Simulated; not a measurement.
Input file for the program:

Input:
```yaml
crystal:
  lattice:
    - [5.1496485069, 0.0, 0.0]
    - [-2.5748242534, 4.4597264275, 0.0]
    - [0.0, 0.0, 2.8742753503]
  atoms:
    - { symbol: Ta, position: [0.0, 0.0, 0.0] }
    - { symbol: Ta, position: [0.3333333333, 0.6666666667, 0.5] }
    - { symbol: Ta, position: [0.6666666667, 0.3333333333, 0.5] }
    - { symbol: N, position: [0.3933685096, 0.0, 0.0] }
    - { symbol: N, position: [0.6066314904, 0.6066314904, 0.0] }
    - { symbol: N, position: [0.0, 0.3933685096, 0.0] }
kpoints:
  mp_grid: { grid: [9, 9, 14] }
  band_path:
    path:
      - [[0.0, 0.0, 0.0], [0.5, 0.0, 0.0], [0.3333333333, 0.3333333333, 0.0], [0.0, 0.0, 0.0], [0.0, 0.0, 0.5], [0.5, 0.0, 0.5], [0.3333333333, 0.3333333333, 0.5], [0.0, 0.0, 0.5]]  # Γ-M-K-Γ-A-L-H-A
      - [[0.5, 0.0, 0.5], [0.5, 0.0, 0.0]]  # L-M
      - [[0.3333333333, 0.3333333333, 0.5], [0.3333333333, 0.3333333333, 0.0]]  # H-K
    npoints: 12
basis: { xc_grid: 2 }
hamiltonian:
  xc: lda
  pseudopotentials: { paw: { folder: ./paw }, kind: paw }
scf:
  n_extra_bands: 12
  convergence: { dr2_threshold: 0.0000000001 }
  occupations: { method: gaussian, width: 0.05 }
checkpoint: { write: metal.run }
output:
  forces: true
  stress: true
  eigenvalues: true
  cutoff_correction: 700 eV
  dos:
    e_range: [-15.0, 12.0]
    de: 0.05
    nscf_kmesh: { grid: [14, 14, 22] }
    projected: { site_lists: { cell: [N, Ta] } }
```

Output (shortened):

```
Pseudopotential: Ta, paw, valence charge 13
Pseudopotential: N, paw, valence charge 5
Functional definition: SPW92
Crystal: 6 atoms, lattice volume = 66.011 Å³
Basis set: ecut = 420 eV, 1287 PW (Γ), exchange–correlation on 72×72×40 points (8 copies of the dense FFT grid, shifted against one another)
Bands: 39, of which v1, the nominal top of the filled ones, is band 27 counted from 1 (26 counted from 0)
Symmetry: 12 space group operations
Space group: P-62m (ITA 189), of the structure as read, at distance tolerance 4.0e-5 Å
k-points: 96 of 1134 (time reversal used)
SCF iter   1: F=—  HF=-30180.951648 eV  |F-HF|=—  |Δ(HF+E_count)|=         —  Δρ=6.78e-2  dr2=3.70e0  ethr=3.10e-3  ⟨swp⟩=5.8  Hψ=14810  notcnv=0  defer=110
preconditioner: auto → Kerker (q_TF=auto, 2.638 Å⁻¹)
SCF iter   2: F=—  HF=-30180.225116 eV  |F-HF|=—  |Δ(HF+E_count)|=   7.27e-1  Δρ=3.17e-2  dr2=5.00e-1  ethr=3.10e-3  ⟨swp⟩=2.0  Hψ=5928  notcnv=0  defer=484
SCF iter   3: F=—  HF=-30180.138521 eV  |F-HF|=—  |Δ(HF+E_count)|=   8.66e-2  Δρ=1.31e-2  dr2=7.54e-2  ethr=9.27e-4  ⟨swp⟩=2.0  Hψ=3898  notcnv=0  defer=485
SCF iter   4: F=—  HF=-30180.121798 eV  |F-HF|=—  |Δ(HF+E_count)|=   1.67e-2  Δρ=2.32e-3  dr2=4.05e-3  ethr=1.40e-4  ⟨swp⟩=2.4  Hψ=4876  notcnv=0  defer=486
SCF iter   5: F=—  HF=-30180.120874 eV  |F-HF|=—  |Δ(HF+E_count)|=   9.24e-4  Δρ=7.45e-4  dr2=3.81e-4  ethr=7.50e-6  ⟨swp⟩=1.6  Hψ=3468  notcnv=0  defer=486
SCF iter   6: F=—  HF=-30180.120763 eV  |F-HF|=—  |Δ(HF+E_count)|=   1.11e-4  Δρ=1.31e-4  dr2=1.41e-5  ethr=7.06e-7  ⟨swp⟩=2.3  Hψ=4538  notcnv=0  defer=486
SCF iter   7: F=—  HF=-30180.120758 eV  |F-HF|=—  |Δ(HF+E_count)|=   5.17e-6  Δρ=2.42e-5  dr2=3.64e-7  ethr=2.61e-8  ⟨swp⟩=2.0  Hψ=4610  notcnv=0  defer=486
SCF iter   8: F=—  HF=-30180.120763 eV  |F-HF|=—  |Δ(HF+E_count)|=   5.33e-6  Δρ=4.42e-6  dr2=1.33e-8  ethr=6.73e-10  ⟨swp⟩=2.0  Hψ=4868  notcnv=0  defer=486
SCF iter  10: F=-30180.120763 eV  HF=-30180.120763 eV  |F-HF|=0.00e0  |Δ(HF+E_count)|=  7.28e-12  Δρ=7.91e-8  dr2=3.01e-12  ethr=1.00e-12  ⟨swp⟩=9.7  Hψ=15576  notcnv=0
SCF 1 converged in 10 iterations: F = -30180.120763 eV  dr2 = 3.01e-12
NSCF: frozen V_eff on 111 k-points
NSCF: frozen V_eff on 288 k-points
SCF converged after 10 iterations
Free energy (F): -30180.120763 eV
Harris-Foulkes:  -30180.120763 eV  (|F-HF|=0.00e0)
Internal energy: -30180.119865 eV  (E = F + TS)
E sigma→0 (E₀):  -30180.120314 eV
Entropy (-TS):   -0.000898 eV (-0.150 meV/atom)
Estimated correction to a cutoff of 700 eV: -0.013105 eV
Fermi energy:    19.968792 eV
--- Per-component energies (eV) ---
  E_band       = -206.778023
  E_kinetic    = 1575.631673
  E_local      = -1947.908192  (includes V_loc(G=0)·N_el)
  E_nonlocal   = 92.196630
  E_hartree    = 696.619797
  E_xc         = -1136.276941
  E_vxc        = -932.482271  (∫ρ·V_xc dr)
  E_paw        = -24530.889429  (= ΣΔE_a)
  E_vpaw       = -387.458243  (= ΣTr[D̂ρ^β])
  E_aug_tail   = 0.002777  (compensation charges beyond the density's cutoff)
  E_ewald      = -4930.513303
  E_core_change = 1.017123  (= ΣΔE_core)
  E_smearing   = -0.000898  (= −TS)
  E_closure    =  0.000000  (closes the sum)
  Σ components = -30180.120763   (vs F -30180.120763, Δ=0.00e0)
  [band-id]    e_kinetic+e_local+e_nonlocal+2·e_hartree+e_vxc+e_vpaw+e_augmentation_tail = -206.778033   (vs E_band -206.778023, Δ=-9.77e-6)
--- Forces (eV/Å), atoms counted from 1 ---
  atom   1  Ta     0.00000000     0.00000000     0.00000000
  atom   2  Ta     0.00000000     0.00000000     0.00000000
  atom   3  Ta     0.00000000     0.00000000     0.00000000
  atom   4  N      0.00132321     0.00000000     0.00000000
  atom   5  N     -0.00066161    -0.00114593     0.00000000
  atom   6  N     -0.00066161     0.00114593     0.00000000
  max |Σ_I F_I| component: 3.10e-16 eV/Å
--- Stress (GPa, compression-positive) ---
        0.022052       0.000000       0.000000
        0.000000       0.022052       0.000000
        0.000000       0.000000      -0.029383
  P = ⅓ Tr σ = 0.0049 GPa (0.049 kbar)
--- Band table (eV; the first three rows and the last of 96) ---
  k-point 0: bands = ["-49.3117", "-49.2598", "-48.6797", "-16.1852", "-16.1852", "-15.8040", "-15.8040", "-15.5881", "-15.4653", "-15.3500", "-15.3500", "-14.6588", "1.5371", "4.4639", "4.4639", "10.3169", "13.2417", "13.2417", "13.2945", "14.0224", …
  k-point 1: bands = ["-49.3090", "-49.2573", "-48.6774", "-16.1767", "-16.1767", "-15.7950", "-15.7950", "-15.6403", "-15.5117", "-15.3495", "-15.3495", "-14.6984", "1.6441", "4.4310", "4.4310", "10.5004", "13.1421", "13.1421", "13.3932", "13.9680", …
  k-point 2: bands = ["-49.3015", "-49.2501", "-48.6710", "-16.1529", "-16.1529", "-15.7841", "-15.7691", "-15.7691", "-15.6401", "-15.3486", "-15.3486", "-14.8082", "1.9487", "4.3370", "4.3370", "11.0248", "12.8514", "12.8514", "13.5781", "13.9279", …
  k-point 95: bands = ["-49.2327", "-49.2327", "-48.6336", "-16.4731", "-16.4731", "-16.0867", "-15.8017", "-15.8017", "-15.5354", "-15.3855", "-15.3531", "-15.3531", "3.3878", "4.1888", "4.1888", "11.6145", "11.6145", "12.4504", "12.4504", "12.8249", …
```

Cost: very roughly 90 core-seconds on shared cores.

The first step of the workflow began from a Materials Project structure, measured or hypothetical; the Crystallography Open Database files this formula in space group No. 189, but the cells were not matched. The structure is that of hexagonal ε-TaN, the phase usual at ambient conditions. Symmetry was held in the LDA relaxation; of distortions, only those at the zone centre were tested. No spin polarisation was allowed. Scalar-relativistic: spin–orbit coupling is off unless named, which matters more the heavier the elements.

Potentials: the earlier of the program's two PAW sets. The files were generated under PBE; for other functionals the program regenerates the frozen cores, and for LDA and PBEsol the local potential too.

The program is a plane-wave DFT code.
